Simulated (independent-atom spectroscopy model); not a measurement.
Calculated for a thin film: kinematic factor at the mean atomic weight, Rutherford cross section in the laboratory frame with L'Ecuyer screening, area = atoms × cross section. Energy loss, isotope splitting and nuclear resonances are left out, resolution is ideal, and atoms about as light as the ion give no peak. Conditions: 1 MeV ⁴He ions, scattering angle 120°.

**Question.** Every element of the compound shows at least one peak. Which elements are present, and in what ratio?

```
energy (keV)  relative intensity
         464                15.9
         590                 7.8
         847                67.5
         874               100.0
```

In this model the signal per atom, relative to the largest, is 0.0397 for the peak at 464, 0.0778 for the peak at 590, 0.675 for the peak at 847, 1.00 for the peak at 874.

**Answer.** NaYGeO₄. Assignments: 464 O, 590 Na, 847 Ge, 874 Y. Intensity over signal per atom gives O 15.9/0.0397 ≈ 400, Na 7.8/0.0778 ≈ 100, Ge 67.5/0.675 ≈ 100, Y 100.0/1.00 ≈ 100, in the ratio 4 : 1 : 1 : 1.
